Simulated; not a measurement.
Relaxed ZrSe$_{2}$ (CdI2 type):

```
CELL_PARAMETERS angstrom
      3.78852     0.00000     0.00000
     -1.89426     3.28095     0.00000
      0.00000     0.00000     6.18210
ATOMIC_POSITIONS crystal
  Zr 0.00000 0.00000 0.00000
  Se 0.33333 0.66667 0.25371
  Se 0.66667 0.33333 0.74629
```

Level of theory: r2SCAN+rVV10 (plane waves to 500 eV, PAW, scalar-relativistic). k mesh 8×8×5 (Γ-centred), Fermi-Dirac smearing 0.05 eV. As the smearing reaches across the gap at some points, energies and forces of such displacements shift with the k mesh and the smearing. ZrSe2 is run without spin polarisation. ZrSe2 was relaxed with its symmetry unable to fall.

One atom of the cell was then moved (with its periodic images), all else fixed, and the forces (eV/Å) came out as:

```tsv
atom	Fx	Fy	Fz
Zr1	0.000	0.000	-2.511
Se2	0.000	0.000	-0.908
Se3	0.000	0.000	3.419
```

**Question.** Which atom was moved, and by which vector (Å)?

**Answer.** Se3, by (0.00, 0.00, -0.49), 0.49 Å in all.

(A displaced cell: forces are minus the slopes of the energy, force constants its curvatures, and phonons follow from these.)
